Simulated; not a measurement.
Problem. Free-standing sheets of P, P2/m layer (a hypothetical allotrope with six atoms in a 5.87 × 6.08 Å rectangular cell, not black phosphorene) and ZrN4Si2, MA2Z4 (octahedral core, outer Z over the far inner Z)-type layer are relaxed with plane-wave PAW r²SCAN+D4. Aligned at the vacuum level, what band offsets and what type of junction result?

Solution. P: VBM -5.91, CBM -3.81 eV; ZrN4Si2: VBM -6.63, CBM -5.25 eV. Valence offset 0.72 eV (P higher), conduction offset 1.43 eV (ZrN4Si2 lower): type II (staggered).

Natural alignment of Kohn–Sham levels: no interface dipole, strain or quasiparticle shift.

All cells were relaxed under the symmetry of their starts (and spin orders); stability against distortions was not tested throughout. Rows with no word on spin ran without spin polarisation. Scalar-relativistic: spin–orbit coupling is off unless named, which matters more the heavier the elements. Constructed layers (a layer type filled with these elements): P, P2/m layer; ZrN4Si2, MA2Z4 (octahedral core, outer Z over the far inner Z)-type layer.

Potentials: the later of the program's two PAW sets.

Edges and masses are those of Kohn–Sham bands, whose gap is no quasiparticle gap.
